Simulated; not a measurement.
A generated cell, not matched to a known phase here, of RbSF: P4/nmm, origin choice 1 (No. 129), tP6; a = 3.6941 Å, b = 3.6941 Å, c = 10.2520 Å, α = 90.00°, β = 90.00°, γ = 90.00°; Rb 2c (0.500, 0.000, 0.172); S 2c (0.000, 0.500, 0.490); F 2a (0.000, 0.000, 0.000). These are r2SCAN (plane waves to 500 eV, PAW, scalar-relativistic) values and carry that method's errors. Element references, the lowest calculated here: Rb (C2/m, close to I4/mmm, not the ambient form), S (Fddd), F (R-3m, a generated molecular cell); gases are represented by their molecular solids.

Give the formation energy of this P4/nmm form of RbSF from the elements at the level r2SCAN.

-1.28 eV/atom.

A lower structure of this composition may exist, and whether it forms at all is not checked here.

Static energies, no anion corrections, no zero-point energy. Values are rounded to 0.01 eV/atom. Not shown to be the ambient phase of their composition (a lower form may be missing, and a cell relaxed within its start's symmetry can be a saddle point): RbSF (P4/nmm). Spin state reached: ferromagnetic (net 0.07 μB/atom); other spin orders were not run from this start.
